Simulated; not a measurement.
How much do the gradients of Na3Ca3InP4 depend on the method?

Cell: a measured structure from the Crystallography Open Database (COD) whose atoms were relaxed with PBE, the cell held.

Space group P6_3mc (No. 186); a = 9.3580, c = 7.1477 Å, γ = 120.00°.

| site | Wyckoff | site symmetry | x | y | z |
| --- | --- | --- | --- | --- | --- |
| Na | 6c | .m. | 0.1368 | 0.8632 | 0.0746 |
| Ca | 6c | .m. | 0.5286 | 0.4714 | 0.2363 |
| In | 2b | 3m. | 0.3333 | 0.6667 | 0.3558 |
| P15 | 6c | .m. | 0.1857 | 0.8143 | 0.4759 |
| P21 | 2b | 3m. | 0.3333 | 0.6667 | 0.9926 |

One atom of each set is listed.

First run. Method: Kohn–Sham DFT, PBE, plane waves and PAW, scalar-relativistic, 420 eV cutoff, Γ-centred 4×4×4 k-points, Fermi–Dirac smearing 0.02 eV.

| site | V_zz (10²¹ V/m²) | η |
| --- | --- | --- |
| Na | 1.20 | 0.97 |
| Ca | 0.75 | 0.76 |
| In | 3.90 | 0.00 |
| P15 | 4.75 | 0.34 |
| P21 | 3.29 | 0.00 |

Second run. The same atoms and settings, except that the functional is r2SCAN and the cutoff is 500 eV.

Problem. What does the second run give?

Solution. 

| site | V_zz | η | change of V_zz |
| --- | --- | --- | --- |
| Na | 1.28 | 0.97 | +0.08 |
| Ca | 0.78 | 0.64 | +0.03 |
| In | 4.03 | 0.00 | +0.13 |
| P15 | 4.81 | 0.31 | +0.06 |
| P21 | 3.24 | 0.00 | -0.05 |

The largest change of V_zz is on In, from 3.90 to 4.03. In per cent, |V_zz| changes by +7 on Na, +4 on Ca, +3 on In, -1 to +1 on P (all sites that start above 0.5).

For the first run: Without spin–orbit coupling (the program notes it for In) the gradients can shift by some per cent, and by up to a factor of two, as the program warns.
For the second run: Without spin–orbit coupling (the program notes it for In) the gradients can shift by some per cent, and by up to a factor of two, as the program warns.

Of two timed runs behind this (inputs of 22 atoms), the shorter took 1.7 min of wall time and the longer 2.5 min, on 2 threads of Arm Neoverse V2. Launch command: `dft run input.yaml --threads 2 --pin off --max-ram 5120MiB --backend cpu --events-out ev --progress --plain --runs-dir out`. The hosts were shared, so the times are rough. The program was a development build.
